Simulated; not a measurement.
Here is the system:

Starting cell, ZrS$_{2}$ (CdI2 type):

```
CELL_PARAMETERS angstrom
      3.63510     0.00000     0.00000
     -1.81755     3.14809     0.00000
      0.00000     0.00000     5.71982
ATOMIC_POSITIONS crystal
  Zr 0.00000 0.00000 0.00000
  S  0.33333 0.66667 0.25534
  S  0.66667 0.33333 0.74466
```

In each cell atom 1 (Zr, nearest neighbour S at 2.557 Å; its periodic images, 3.6 Å or more away, move with it) moves by s·(0.707, 0.707, 0.000) (along Cartesian [110]), the rest being held.

Method: PBE-D3(BJ) (plane waves to 420 eV, PAW, scalar-relativistic). k mesh 8×8×5 (Γ-centred), Fermi-Dirac smearing 0.05 eV. Energies are smeared free energies. The PAW data are the program's earlier set. ZrS2 is run without spin polarisation. ZrS2 was relaxed with its symmetry unable to fall. The zero of ΔE is the undisplaced structure.

The scan covers s from -0.260 to 0.260 Å in 11 points.

Q: Is the energy the same for equal positive and negative displacements?

A: Even: the same for both signs. With its periodic images moving along, the atom's site symmetry in this cell is -3m..

Q: What force acts on the atom along the line at s = -0.260 Å?

A: 1.43 eV/Å.

Q: What is the energy change at s = 0.260 Å?

A: 152.2 meV/cell.

Q: What is the force constant k = d²E/ds² of this move at s = 0?

A: 3.34 eV/Å².

(A displaced cell: forces are minus the slopes of the energy, force constants its curvatures, and phonons follow from these.)
